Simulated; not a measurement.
Be$_{2}$Si:
```xyz
3
Lattice="2.4089 0.0000 0.0000 -1.2045 2.0862 0.0000 0.0000 0.0000 34.0000" Properties=species:S:1:pos:R:3 pbc="T T F"
Be     1.2045     0.6954    14.9838
Si     0.0000     0.0000    17.0000
Be     0.0000     1.3908    19.0162
```
The layer is periodic in x and y and isolated along z.

Relaxed with PBE.

### Question
All from DFT-PBE with PAW potentials, unless another level is named. Give the dynamical stability at Γ.

### Answer
no clearly imaginary mode.

### Question
Give the highest zone-centre frequency.

### Answer
390 cm⁻¹.

Space group P-3m1 (1T M2X-type). The layer was typed in or built on a layer type; whether it exists free-standing was not checked. The cell was relaxed with PBE under the symmetry of its start. As this level gives no gap, phonon frequencies hold no LO–TO term and depend on the k-mesh and smearing (Fermi–Dirac, 0.1 eV here).

Potentials: the later of the program's two PAW sets.
